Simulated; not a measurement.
An unreduced description of a crystal follows.

```cif
data_Ag3Cs2F12Zr
_chemical_formula_sum 'Ag3 Cs2 F12 Zr1'
_space_group_name_H-M_alt 'P 1'
_space_group_IT_number 1
_cell_length_a 21.53354
_cell_length_b 8.39940
_cell_length_c 15.00381
_cell_angle_alpha 26.728
_cell_angle_beta 16.902
_cell_angle_gamma 31.288
loop_
_space_group_symop_operation_xyz
  'x, y, z'
loop_
_atom_site_label
_atom_site_type_symbol
_atom_site_fract_x
_atom_site_fract_y
_atom_site_fract_z
_atom_site_occupancy
Ag1 Ag 0.18164 0.10590 0.41168 1
Ag2 Ag 0.18164 0.10590 0.91168 1
Ag3 Ag 0.68164 0.60590 0.91168 1
Cs1 Cs 0.79359 0.60590 0.41168 1
Cs2 Cs 0.56969 0.60590 0.41168 1
F1 F 0.87336 0.60590 0.79653 1
F2 F 0.25334 0.60590 0.01420 1
F3 F 0.48993 0.60590 0.02682 1
F4 F 0.10508 0.99075 0.41168 1
F5 F 0.25821 0.22105 0.41168 1
F6 F 0.50742 0.20843 0.41168 1
F7 F 0.85587 0.00337 0.41168 1
F8 F 0.10995 0.60590 0.80915 1
F9 F 0.50742 0.00337 0.01420 1
F10 F 0.25821 0.99075 0.02682 1
F11 F 0.10508 0.22105 0.79653 1
F12 F 0.85587 0.20843 0.80915 1
Zr1 Zr 0.18164 0.60590 0.41168 1
```

### Question
Reduce this cell to its standard setting and name the space group.

### Answer
Trigonal, point group -3m, Pearson symbol hR18; the primitive cell holds 18 atoms. Sites, in one of the equivalent choices of origin:

Space group R-3m, hexagonal axes (No. 166); a = b = 7.5555 Å, c = 21.5335 Å, α = β = 90.00°, γ = 120.00°

```json
[
 {"atom": "Cs", "site": "6c", "symmetry": "3m", "x": "0.0000", "y": "0.0000", "z": "0.1119"},
 {"atom": "Zr", "site": "3b", "symmetry": "-3m", "x": "0.0000", "y": "0.0000", "z": "0.5000"},
 {"atom": "Ag", "site": "9e", "symmetry": ".2/m", "x": "0.0000", "y": "0.5000", "z": "0.0000"},
 {"atom": "F", "site": "18h", "symmetry": ".m", "x": "0.0768", "y": "0.5384", "z": "0.1149"},
 {"atom": "F", "site": "18h", "symmetry": ".m", "x": "0.4017", "y": "0.2008", "z": "0.0266"}
]
```

The structure was relaxed: r2SCAN, not spin-polarised, no dispersion term. The cell is a decorated prototype, which may or may not be a known phase. Worked out with spglib and pymatgen to 0.01 Å.
